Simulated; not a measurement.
Molecular dynamics on a 1×1×1 supercell (4 atoms) of Cd2TeS (ordering on zincblende), relaxed with r2SCAN. Forces come from PBE: Langevin thermostat and barostat (NPT), 450 K, steps of 2 fs. Classical nuclei, no spin polarisation; a few dozen steps show the first response, not equilibrium. The structure comes from a prototype and may be hypothetical.

```yaml
crystal:
  lattice:
    - [2.1969779872, 1.2684258323, 7.2028192801]
    - [-2.1969779872, 1.2684258323, 7.2028192801]
    - [0.0, -2.5368516646, 7.2028192801]
  atoms:
    - { symbol: S, position: [-0.0013184661, -0.0013184661, -0.0013184661] }
    - { symbol: Te, position: [0.5020229126, 0.5020229126, 0.5020229126] }
    - { symbol: Cd, position: [0.6331659082, 0.6331659082, 0.6331659082] }
    - { symbol: Cd, position: [0.1161296452, 0.1161296452, 0.1161296452] }
kpoints:
  mp_grid: { grid: [4, 4, 4] }
hamiltonian:
  xc: pbe
scf:
  occupations: { method: fermi_dirac, width: 0.039 }
md:
  ensemble: npt_langevin
  temperature: 450
  timestep: 2.0
  n_steps: 20
  initial_velocities: maxwell_boltzmann
  seed: 6678
```

Command: `dft run input.yaml --threads 4 --pin off --max-ram 3686MiB --backend cpu --events-out ev --progress --plain --runs-dir out`. It took 120 s on 4 threads of Arm Neoverse N1, with other jobs on the host, load about 0.9 per core; peak host memory 0.61 GiB.

```
step  t (fs)  T (K)  free energy F from step 0 (meV/atom)  kinetic energy (meV/atom)  pressure (GPa)  volume (Å³/atom)  largest force (eV/Å)
   0       0    338                                   0.0                       43.6            1.45             30.11                  0.03
   1       2    382                                   0.1                       49.4            1.50             30.11                  0.05
   2       4    311                                   0.5                       40.2            1.50             30.11                  0.11
   3       6    254                                   1.1                       32.8            1.52             30.10                  0.18
   4       8    232                                   2.2                       30.0            1.60             30.07                  0.26
   5      10    226                                   3.5                       29.2            1.70             30.03                  0.32
   6      12    188                                   4.8                       24.2            1.78             29.99                  0.37
   7      14    207                                   6.4                       26.7            1.90             29.95                  0.44
   8      16    210                                   8.3                       27.1            2.00             29.91                  0.51
   9      18    265                                  10.2                       34.2            2.12             29.88                  0.57
  10      20    253                                  12.2                       32.6            2.20             29.85                  0.62
  11      22    317                                  13.8                       40.9            2.29             29.83                  0.65
  12      24    249                                  15.5                       32.2            2.35             29.79                  0.67
  13      26    231                                  17.2                       29.8            2.43             29.75                  0.69
  14      28    186                                  18.2                       24.0            2.45             29.73                  0.68
  15      30    175                                  18.5                       22.7            2.45             29.73                  0.66
  16      32    202                                  18.4                       26.1            2.44             29.74                  0.63
  17      34    274                                  18.1                       35.5            2.44             29.75                  0.59
  18      36    273                                  17.7                       35.3            2.39             29.77                  0.55
  19      38    293                                  17.2                       37.9            2.37             29.78                  0.51
  20      40    432                                  16.3                       55.8            2.39             29.79                  0.49
```

The temperature starts at 338 K, is lowest at step 15 (175 K, 30 fs) and ends at 432 K. The atoms start on their lattice sites with kinetic energy alone, so much of it first passes into potential energy. The first value is 3/4 of the setting, since velocities are drawn without the motion of the centre of mass and T is counted over all atoms.

Positions (Å) and forces (eV/Å) at step 20:
```
cell (Å): 2.189 1.264 7.177; -2.189 1.264 7.177; 0.000 -2.528 7.177
S    0.009  -0.001   0.031     0.208  -0.193  -0.341
Te  -0.060   0.005  10.816     0.378  -0.150  -0.012
Cd   0.081  -0.074  13.571    -0.219   0.185   0.391
Cd   0.005  -0.021   2.525    -0.366   0.158  -0.038
```
